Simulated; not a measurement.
Relaxed MoP (WC type, space group P-6m2):

```
MoP
1.0
    6.41255     0.00000     0.00000
   -1.60314     2.77671     0.00000
    0.00000     0.00000     3.17380
Mo P
2 2
Direct
  0.00000   0.00000   0.00000
  0.50000   0.00000   0.00000
  0.33333   0.33333   0.50000
  0.83333   0.33333   0.50000
```

In each cell atom 2 (Mo, nearest neighbour P at 2.438 Å; its periodic images, 3.2 Å or more away, move with it) moves by s·(0.707, 0.707, 0.000) (along Cartesian [110]), the rest being held.

Level of theory: PBEsol (plane waves to 420 eV, PAW, scalar-relativistic). k mesh 13×13×12 (Γ-centred), Fermi-Dirac smearing 0.05 eV. E stands for the smeared free energy. Compression counts positive. With partly filled bands, energies and forces of such displacements shift with the k mesh and the smearing. MoP is run without spin polarisation. MoP was relaxed with its symmetry unable to fall. The zero of ΔE is the undisplaced structure.

| s (Å) | P (GPa) | ΔE (eV/cell) |
|---|---|---|
| -0.240 | 3.6 | 0.456 |
| -0.192 | 2.4 | 0.295 |
| -0.144 | 1.3 | ___ |
| -0.096 | 0.6 | ___ |
| -0.048 | 0.2 | ___ |
| 0.000 | 0.0 | 0.000 |
| 0.048 | 0.2 | ___ |
| 0.096 | 0.6 | ___ |
| 0.144 | 1.4 | 0.184 |
| 0.192 | 2.6 | 0.331 |
| 0.240 | 4.1 | 0.525 |

**Question.** What belongs in the gaps?

**Answer.** 
- -0.144, ΔE (eV/cell): 0.168
- -0.096, ΔE (eV/cell): 0.075
- -0.048, ΔE (eV/cell): 0.019
- 0.048, ΔE (eV/cell): 0.020
- 0.096, ΔE (eV/cell): 0.081

(A displaced cell: forces are minus the slopes of the energy, force constants its curvatures, and phonons follow from these.)
